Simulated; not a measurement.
# Energy landscape of WS₂

15 relaxations of WS2 ended in 11 distinct structures. Level of theory: PBEsol (plane waves to 420 eV, PAW, scalar-relativistic).

| # | space group | Pearson | type | E − E(lowest) (eV/atom) | V (Å³/atom) | gap (eV, no SOC) | coordination | runs ending here | spin order |
|---|---|---|---|---|---|---|---|---|---|
| 1 | P6₃/mmc | hP6 | AFLOW prototype AB2_hP6_194_c_f (C7, as in MoS2) | 0.000 | 18.14 | 1.10 | – | 2 | non-magnetic |
| 2 | Pnnm | oP6 | AFLOW prototype AB2_oP6_58_a_g (as in Fe2C) | 0.37 | 16.27 | 0.00 | – | 1 | non-magnetic |
| 3 | P4₂/mnm | tP6 | rutile type | 0.44 | 17.98 | 0.00 | W 6 (octahedral), S 3 | 3 | non-magnetic |
| 4 | I4₁/amd | tI12 | anatase type | 0.59 | 16.72 | 0.00 | W 6 (octahedral), S 3 | 1 | non-magnetic |
| 5 | R-3m (nearly Fm-3m) | hR3 | – | 0.80 | 16.53 | 0.00 | – | 2 | antiferromagnetic in a cell of 6 atoms |
| 6 | P3m1 | hP6 | – | 0.84 | 17.73 | 0.00 | – | 1 | non-magnetic |
| 7 | P-3m1 | hP6 | – | 0.85 | 17.80 | 0.00 | – | 1 | non-magnetic |
| 8 | Pn-3m | cP6 | AFLOW prototype A2B_cP6_224_b_a (C3, as in Cu2O) | 0.90 | 22.19 | 0.00 | – | 1 | non-magnetic |
| 9 | P6₂22 | hP9 | AFLOW prototype A2B_hP9_180_j_c (C8, as in SiO2) | 0.92 | 35.24 | 0.00 | – | 1 | non-magnetic |
| 10 | P6₃/mmc | hP12 | – | 1.82 | 16.95 | 0.00 | – | 1 | non-magnetic |
| 11 | P4/mmm | tP3 | – | 2.36 | 17.35 | 0.00 | – | 1 | non-magnetic |

Coordination numbers (neighbours up to the widest gap in distance over summed covalent radii, below 1.35; n+m marks a second, longer set; metal–metal contacts left out). P6₃/mmc, hP6, AFLOW prototype AB2_hP6_194_c_f (C7, as in MoS2), non-magnetic is the lowest among the structures calculated here.

WS$_{2}$ is modelled in the hexagonal space group P6₃/mmc (No. 194), Pearson symbol hP6. Conventional cell: a = b = 3.1462 Å, c = 12.6954 Å, α = β = 90.00°, γ = 120.00°. W on 2c is coordinated by 6 S at 2.399 Å (trigonal prismatic). S on 4f is coordinated by 3 W at 2.399 Å (trigonal pyramidal). (Neighbours: up to the widest gap in distance over summed covalent radii, below 1.35, at either atom; cation-cation and far metal-metal contacts left out.)

1 run with a doubtful electronic state, a coarser numerical grid, an end not at rest or a source that can't be used is left out. 5 generated cells of layers, chains or molecules, poorly bound without dispersion, are left out. Each run could gain symmetry but not lose that of its start, so entries can be saddle points. From databases, or of a type measured for this composition: P6₃/mmc, hP6, AFLOW prototype AB2_hP6_194_c_f (C7, as in MoS2), non-magnetic; the others are generated cells (placed on structure types, drawn at random, substituted or restacked) that were not matched to a known phase here. Each structure is listed in the lowest spin state found for it. Energies are at zero temperature and pressure, without zero-point motion. Spin states reached: non-magnetic, antiferromagnetic; non-magnetic ones ran without spin or lost their moments; spin orders were not searched systematically. Without a van der Waals term the distances between weakly bound units are poorly fixed. Spin-orbit coupling is missing; with elements this heavy it can move band edges by tenths of an eV or more.
